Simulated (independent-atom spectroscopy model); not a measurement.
## GeF₂: photoelectron survey

Material: GeF₂, density 3.659 g/cm³ (from a cell in the Crystallography Open Database). Simulated survey. Each area is atoms × Dirac-Hartree-Slater cross section × dipole angular factor (unpolarised light) × TPP-2M mean free path, with flat transmission and tabulated elemental binding energies, so there are no chemical shifts. The TPP-2M gap parameter is set to 0, which shortens the paths if the solid is an insulator. Listed are full shells bound by more than 14 eV, with kinetic energy above 150 eV and area above 1 % of the strongest (a doublet is listed only if both partners pass the cuts on binding and kinetic energy, and then whole if its stronger partner passes 1 %); Auger lines and the 2s levels of N, O and F are left out, and shallow levels are bands in real solids.

Input settings:

```yaml
task: "xps"
elements: ["Ge", "F"]
counts: [1, 2]
density: 3.659   # g/cm^3
photon_energy: 1253.6   # eV
source_analyser_angle: 54.7   # deg
valence_electrons: 18
tpp_gap_parameter: 0.0   # eV
```

Conditions: photon energy 1253.6 eV, 54.7° between source and analyser.

```tsv
binding energy (eV)	assignment	relative intensity
29.2	Ge 3d5/2	19.0
29.8	Ge 3d3/2	13.0
120.8	Ge 3p3/2	42.3
124.9	Ge 3p1/2	21.8
180.1	Ge 3s	19.4
685.4	F 1s	100.0
```

Q: How do the shares of the listed intensity compare with the atomic fractions?

A: Ge: 53.6 % of the intensity, 33.3 % of the atoms; F: 46.4 % of the intensity, 66.7 % of the atoms. Subshell cross sections and mean free paths differ from peak to peak.
